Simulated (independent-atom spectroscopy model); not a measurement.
## X-ray reflectivity of WS₂ / GaAs

Model calculation of the specular X-ray reflectivity by Parratt recursion with Névot-Croce roughness and Henke factors; no beam divergence or background; θ is the grazing angle of incidence, not 2θ. Photon energy 17479.3 eV; layers from the top.

| layer | density (g/cm³) | thickness (nm) | roughness of its top (nm) |
| --- | --- | --- | --- |
| WS₂ | 7.04 | 11.6 | 0.74 |
| GaAs | 5.32 | substrate | 0.76 |

```
θ (°)  log₁₀ R
 0.09    -0.04
 0.13    -0.08
 0.17    -0.48
 0.21    -1.31
 0.25    -2.01
 0.29    -2.07
 0.33    -2.39
 0.37    -2.95
 0.41    -3.18
 0.45    -3.20
 0.49    -3.45
 0.53    -3.93
 0.57    -4.18
 0.61    -4.17
 0.65    -4.36
 0.69    -4.79
 0.73    -5.13
 0.77    -5.14
 0.81    -5.27
 0.85    -5.65
 0.89    -6.08
 0.93    -6.16
 0.97    -6.25
 1.01    -6.57
 1.05    -7.04
 1.09    -7.25
 1.13    -7.31
 1.17    -7.58
 1.21    -8.04
 1.25    -8.39
 1.29    -8.48
 1.33    -8.70
```

The reflectivity stays below one half from 0.17° on. Away from its ends the grid shows no minima deeper than 0.02 in log₁₀ R, and log₁₀ R is -8.7 at 1.33°.
